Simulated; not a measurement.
**Two inputs for Zr₅Pt₃**

Cell: a computed structure from the Materials Project (it need not be an observed phase).

```
Zr Pt
1.0
     7.16769   -4.14659    0.00000
     7.16769    4.14659    0.00000
     0.00000    0.00000    5.43719
Zr Pt
10 6
Direct
  0.66663 0.66663 0.00000
  0.33337 0.33337 0.00000
  0.33337 0.33337 0.50000
  0.66663 0.66663 0.50000
  0.24516 0.75484 0.75000
  0.99986 0.24533 0.75000
  0.75467 0.00014 0.75000
  0.75484 0.24516 0.25000
  0.00014 0.75467 0.25000
  0.24533 0.99986 0.25000
  0.60719 0.39281 0.75000
  0.00023 0.60680 0.75000
  0.39320 0.99977 0.75000
  0.39281 0.60719 0.25000
  0.99977 0.39320 0.25000
  0.60680 0.00023 0.25000
```

Sites (sets of like atoms) are named by element and the number of their first atom in this list.

Reference run. Computed with an electronic-structure code: DFT, PBE, plane waves and PAW, scalar-relativistic, 420 eV cutoff, Γ-centred 5×5×6 k-points, Fermi–Dirac smearing 0.05 eV.

(1) The input is changed as follows: `hamiltonian.xc`: pbe → rpbe. What happens to V_zz (10²¹ V/m²) and η?

Results:

(1) 

```tsv
site	atom	V_zz reference	η reference	V_zz changed	η changed
Zr1	1	12.46	0.01	12.66	0.01
Zr5	5	-6.46	0.05	-6.40	0.06
Zr6	6	-6.37	0.05	-6.32	0.06
Pt11	11	8.10	0.82	8.17	0.79
Pt12	12	8.11	0.88	8.19	0.84
```

The largest change of V_zz is on Zr1, from 12.46 to 12.66. In per cent, |V_zz| changes by -1 to +2 on Zr, +1 on Pt (all sites that start above 2). SCF iterations: 7 and 7.

On the reference run: The run finds no gap above 0.1 eV (a metal, or nearly one), so the gradients can move by 10 % or more with the k-mesh. Spin–orbit coupling is left out, which by the program's warning shifts gradients at and beside heavy atoms such as Pt by some per cent, and by up to a factor of two.

Time and hardware: two timed runs behind this (inputs of 16 atoms) took 4.3 min of wall time each, on one thread of Arm Neoverse N1. Launch command: `dft run input.yaml --threads 1 --pin off --max-ram 3072MiB --backend cpu --events-out ev --progress --plain --runs-dir out`. The hosts were shared, so the times are rough. The program was a development build.
